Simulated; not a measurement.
Sn2Pt (cubic Laves (MgCu2 type)), relaxed and computed with several functionals (plane waves, PAW).

```csv
functional,a (Å),ΔH_f (eV/atom)
r²SCAN,?,?
PBE,8.357,0.62
PBEsol,8.201,0.67
```

Q: What belongs in the gaps?

A: 
- r²SCAN, a (Å): 8.283
- r²SCAN, ΔH_f (eV/atom): 0.78

Constructed cells (a structure type filled with these elements, in neither database checked): Sn2Pt, cubic Laves (MgCu2 type). All cells were relaxed under the symmetry of their starts (and spin orders); stability against distortions was not tested throughout. Rows with no word on spin ran without spin polarisation. Spin–orbit coupling is left out wherever it is not named.

Potentials: the earlier of the program's two PAW sets. The files were generated under PBE; for other functionals the program regenerates the frozen cores, and for LDA and PBEsol the local potential too.

The program is a plane-wave DFT code.

Formation energies count from the lowest solids of the elements computed at the same level, not from gases.
